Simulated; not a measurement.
Data:

AlRh₃N (anti-perovskite, Pm-3m), a = 3.990 Å, b = 3.990 Å, c = 3.990 Å, α = 90.00°, β = 90.00°, γ = 90.00°.

This is the PBEsol-relaxed structure.

**Question.** All from DFT-PBEsol with PAW potentials, unless another level is named. Estimate the electronic character.

**Answer.** metallic (no gap).

**Question.** Next, the formation energy from the elements (no fitted shifts)?

**Answer.** -18 kJ/mol of atoms.

**Question.** Predict the density of states at the Fermi level.

**Answer.** 1.1 states/eV per atom (mean over ±0.08 eV).

The start of the workflow was typed in or built on a structure type; neither database checked (COD, Materials Project) lists it. Its standing as an ambient phase is unchecked. The cell was relaxed with PBEsol under the symmetry of its start; its stability against distortions is not shown here. The workflow began spin-polarised and lost its moments. The volume moved by 16 % from the start of the relaxation. The references are the lowest solids computed at this level, not always the standard phases (solids in place of the gases). Spin–orbit coupling is left out wherever it is not named.

Potentials: the later of the program's two PAW sets.
